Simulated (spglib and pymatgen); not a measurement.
RuSe2 structure problem

Given:

```xyz
12
Lattice="5.9716 0.0000 0.0000 0.0000 5.9716 0.0000 0.0000 0.0000 5.9716" Properties=species:S:1:pos:R:3 pbc="T T T"
Ru     0.0000     2.9858     2.9858
Ru     2.9858     2.9858     0.0000
Ru     2.9858     0.0000     2.9858
Ru     0.0000     0.0000     0.0000
Se     2.2727     0.7131     5.2585
Se     3.6989     5.2585     0.7131
Se     0.7131     5.2585     2.2727
Se     5.2585     0.7131     3.6989
Se     5.2585     2.2727     0.7131
Se     0.7131     3.6989     5.2585
Se     3.6989     3.6989     3.6989
Se     2.2727     2.2727     2.2727
```

**Question.** Find the space group, the conventional cell and the occupied Wyckoff positions.

**Answer.** Cubic, point group m-3, Pearson symbol cP12; the primitive cell holds 12 atoms. Sites, in one of the equivalent choices of origin:

Space group Pa-3 (No. 205); a = 5.9716 Å, b = 5.9716 Å, c = 5.9716 Å, α = 90.00°, β = 90.00°, γ = 90.00°

```json
[
 {"atom": "Ru", "site": "4a", "symmetry": ".-3.", "x": "0.0000", "y": "0.0000", "z": "0.0000"},
 {"atom": "Se", "site": "8c", "symmetry": ".3.", "x": "0.3806", "y": "0.3806", "z": "0.3806"}
]
```

Coordinates from mp-1922 of the Materials Project (computed, not measured). By spglib and pymatgen, symprec 0.01 Å.
